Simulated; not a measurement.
# Settings compared: HPdF6

The input file (plane waves):

```yaml
crystal:
  lattice:
    - [4.717294, 0.0, 0.0]
    - [-2.358647, 4.085298, 0.0]
    - [-2.358647, 1.361766, 4.454194]
  atoms:
    - { symbol: F, position: [0.25, 0.083, 0.751] }
    - { symbol: F, position: [0.917, 0.416, 0.751] }
    - { symbol: F, position: [0.584, 0.75, 0.751] }
    - { symbol: F, position: [0.75, 0.917, 0.249] }
    - { symbol: F, position: [0.083, 0.584, 0.249] }
    - { symbol: F, position: [0.416, 0.25, 0.249] }
    - { symbol: H, position: [0.5, 0.5, 0.5] }
    - { symbol: Pd, position: [0.0, 0.0, 0.0] }
  symmetry: { tolerance: 0.0003 }
kpoints:
  mp_grid: { grid: [5, 5, 5], shift: [0, 0, 0] }
magnetization:
  spin_polarized: false
scf:
  occupations: { method: gaussian, width: 0.1866 }
hamiltonian:
  pseudopotentials: { kind: paw }
  xc: pbe
basis:
  ecutwfc: 420
output:
  forces: true
  stress: true
  eigenvalues: true
  write_density: true
  write_potential: true
  elf: true
  volumetric_format: npy
```

Launch command:

```bash
dft run input.yaml --threads 1 --pin off --max-ram 2560MiB --backend cpu --events-out ev --progress --plain --runs-dir out
```

Origin of the cell: a known structure type with other elements, at an estimated volume, so it need not be a known compound.

Output of this run (shortened):

```
Pseudopotentials: kind: paw
Pseudopotential: F, paw, valence charge 7, recommended cutoff 420 eV (normal), F.paw
Pseudopotential: H, paw, valence charge 1, recommended cutoff 420 eV (normal), H.paw
Pseudopotential: Pd, paw, valence charge 18, recommended cutoff 420 eV (normal), Pd.paw
Functional definition: PBE
  exchange = pbe_x(kappa = kappa, mu = beta*pi^2/3)
  correlation = pbe_c(beta = beta)
Crystal: 8 atoms, lattice volume = 85.839 Å³
Basis set: ecut = 420 eV, 1683 PW (Γ), exchange–correlation on 64×64×72 points (8 copies of the dense FFT grid, shifted against one another)
Bands: 39, of which v1, the nominal top of the filled ones, is band 31 counted from 1 (30 counted from 0)
Symmetry: 6 space group operations
Space group: R-3 (ITA 148), of the structure as read, at distance tolerance 1.3e-3 Å
[… 7 lines left out …]
Initial density: superposition of atomic densities (neutral atoms: chi_scale 0, normalization atom), corrected by the library's trained network
Functional: x = pbe(κ = 0.804, μ = 0.219515), c = pbe(β = 0.066725)
SCF iter   1: F=—  HF=-11828.760554 eV  Δρ=7.25e-3  dr2=1.03e-2  defer=14
SCF iter   2: F=—  HF=-11828.767643 eV  Δρ=3.67e-3  dr2=4.02e-3  defer=16
SCF iter   3: F=—  HF=-11828.766607 eV  Δρ=1.16e-3  dr2=9.27e-4  defer=16
SCF iter   4: F=—  HF=-11828.766551 eV  Δρ=7.05e-4  dr2=5.64e-4  defer=16
SCF iter   5: F=—  HF=-11828.766484 eV  Δρ=2.70e-4  dr2=5.89e-5  defer=16
SCF iter   6: F=—  HF=-11828.766488 eV  Δρ=4.19e-5  dr2=9.82e-7  defer=16
SCF iter   7: F=-11828.766488 eV  HF=-11828.766488 eV  Δρ=7.98e-6  dr2=2.96e-8
SCF 1 converged in 7 iterations: F = -11828.766488 eV  dr2 = 2.96e-8
SCF converged after 7 iterations
Free energy (F): -11828.766488 eV
Harris-Foulkes:  -11828.766488 eV  (|F-HF|=8.36e-9)
Internal energy: -11828.652147 eV  (E = F + TS)
E sigma→0 (E₀):  -11828.709317 eV
Entropy (-TS):   -0.114342 eV (-14.293 meV/atom)
Fermi energy:    2.481237 eV
--- Per-component energies (eV) ---
  E_band       = -690.725712
  E_kinetic    = 1733.750085
  E_local      = -6467.313828  (includes V_loc(G=0)·N_el)
  E_nonlocal   = 655.553687
  E_hartree    = 2461.287159
  E_xc         = -646.145120
  E_vxc        = -823.360730  (∫ρ·V_xc dr)
  E_paw        = -4944.055844  (= ΣΔE_a)
  E_vpaw       = -711.938282  (= ΣTr[D̂ρ^β])
  E_aug_tail   = 0.012065  (compensation charges beyond the density's cutoff)
  E_ewald      = -4621.740351
  E_smearing   = -0.114342  (= −TS)
  Σ components = -11828.766488   (vs F -11828.766488, Δ=0.00e0)
--- Forces (eV/Å), atoms counted from 1 ---
  atom   1  F     -0.172220     0.399881    -0.107920
  atom   2  F     -0.260197    -0.349088    -0.107920
  atom   3  F      0.432418    -0.050793    -0.107920
  atom   4  F      0.172220    -0.399881     0.107920
  atom   5  F      0.260197     0.349088     0.107920
  atom   6  F     -0.432418     0.050793     0.107920
  atom   7  H     -0.000000    -0.000000     0.000000
  atom   8  Pd     0.000000    -0.000000     0.000000
  max |Σ_I F_I| component: 9.02e-17 eV/Å
--- Stress (GPa, compression-positive) ---
       -2.704179       0.000003      -0.000000
       -0.000003      -2.704179       0.000000
       -0.000000       0.000000      -4.764856
  P = ⅓ Tr σ = -3.3911 GPa (-33.911 kbar)
```

The same input was run again with these changes:

1. `hamiltonian.dispersion` default → d4
2. `basis.ecutwfc` 420 → "600 eV"
3. `kpoints.mp_grid.grid` [5, 5, 5] → [2, 2, 2]
4. `scf.mixing` default → { algorithm: broyden, beta: 1.5, ndim: 1, preconditioner: none }; `scf.max_iter` default → 80

| run | end | SCF iterations | P (GPa) | max force component (eV/Å) | gap on mesh (eV) | moment (μB) | ΔE(σ→0) (meV/atom) |
| --- | --- | --- | --- | --- | --- | --- | --- |
| base | converged | 7 | -3.39 | 0.432 | – | – | 0 |
| 1 | converged | 7 | -4.77 | 0.428 | – | – | – |
| 2 | converged | 8 | -3.43 | 0.434 | – | – | -5.02 |
| 3 | converged | 7 | -3.72 | 0.438 | – | – | -15.64 |
| 4 | input refused | 0 | – | – | – | – | – |

Energies are compared only where functional, datasets, charge and starting cell are the same.

Not properties of the system: run 3 (too coarse or loose: `kpoints.mp_grid.grid` = [2, 2, 2]).

Caveats of the base run: no moments, though an odd count or open d shells may carry them; the k mesh is coarse if the cell is a metal; wide smearing.

The base run took 6.3 s on 1 thread of Arm Neoverse V1, on a shared host, peak memory 0.36 GiB, from the program's own first density.
